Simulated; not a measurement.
GeAs in space group C2/m (No. 12; Pearson symbol mS24) at seven volumes, the unnamed program at the LDA level (PAW), shape and atoms relaxed at each. One row is withheld.

| V (Å³/atom) | P (GPa) |
|---|---|
| 19.818 | ? |
| 20.471 | 3.27 |
| 21.124 | 1.42 |
| 21.778 | 0.00 |
| 22.431 | -1.02 |
| 23.084 | -1.68 |
| 23.738 | -1.99 |

Task: Fit the shown pressures and predict the withheld one.

Result: P = (3/2)B₀(x^(7/2) − x^(5/2))[1 + (3/4)(B′ − 4)(x − 1)] with x = (V₀/V)^(2/3). Least squares on the six rows gives V₀ = 21.768 Å³/atom, B₀ = 39.1 GPa, B′ = 10.84. At V = 19.818, x = 1.0646 and P = 5.89 GPa. The run itself gave 5.60 GPa.

The start of the workflow was built by putting the elements on the sites of a known structure type. Whether it is the stable phase at ambient conditions was not checked. The cell was relaxed with LDA under the symmetry of its start; its stability against distortions is not shown here. The volume moved by -23 % from the start of the relaxation. A crystal of weakly bound layers computed without a dispersion correction: the cell and the soft elastic constants depend strongly on that.

Potentials: the later of the program's two PAW sets.
